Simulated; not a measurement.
InGaSbAs:
```xyz
8
Lattice="4.3171 0.0000 0.0000 0.0000 4.3312 0.0000 0.0000 0.0000 12.2744" Properties=species:S:1:pos:R:3 pbc="T T T"
In     0.0000     0.0000    12.1705
As     0.0000     2.1656    10.6480
In     2.1585     2.1656     9.1147
As     2.1585     0.0000     7.5805
Ga     0.0000     0.0000     6.2551
Sb     0.0000     2.1656     4.7248
Ga     2.1585     2.1656     3.1855
Sb     2.1585     0.0000     1.6651
```

Relaxed with r²SCAN. Special points in fractions of this cell's reciprocal vectors: Γ (0.000, 0.000, 0.000); X (0.500, 0.000, 0.000); S (0.500, 0.500, 0.000); Y (0.000, 0.500, 0.000); Z (0.000, 0.000, 0.500); U (0.500, 0.000, 0.500); R (0.500, 0.500, 0.500); T (0.000, 0.500, 0.500).

**Question.** List the band energies nearest the Fermi level at these points for plane-wave PAW r²SCAN.

**Answer.** In eV from the Fermi level; about four levels below and three above (degenerate sets whole), none deeper than 8.9 eV; points with the same levels are listed once.

| k | below | above |
|---|---|---|
| Γ | -1.70 -0.28 -0.17 -0.07 | 0.00 1.31 1.35 |
| X | -1.29 -1.28 -1.22 -1.18 | 0.72 0.73 2.35 |
| S | -2.69 -2.68 -2.67 -2.64 | 1.45 1.47 1.49 |
| Y | -1.30 -1.29 -1.17 -0.54 | 0.49 0.78 2.40 |
| Z | -1.14 -1.03 -0.57 -0.29 | 1.10 1.22 1.74 |
| U | -1.49 -1.45 -1.22 -1.18 | 1.64 1.65 1.80 |
| R | -2.97 -2.95 -2.91 -2.86 | 2.15 2.25 2.30 |
| T | -2.03 -1.43 -1.18 -0.54 | 1.05 1.73 1.79 |

Space group Pmm2. The start of the workflow was typed in or built on a structure type; neither database checked (COD, Materials Project) lists it. Whether it is the stable phase at ambient conditions was not checked. The cell was relaxed with r²SCAN under the symmetry of its start; whether a distortion lowers the energy is not shown. The Fermi level of a semimetal is unsure by some 0.05 eV on such meshes. Scalar-relativistic: spin–orbit coupling is off unless named, which matters more the heavier the elements.

Potentials: the earlier of the program's two PAW sets.
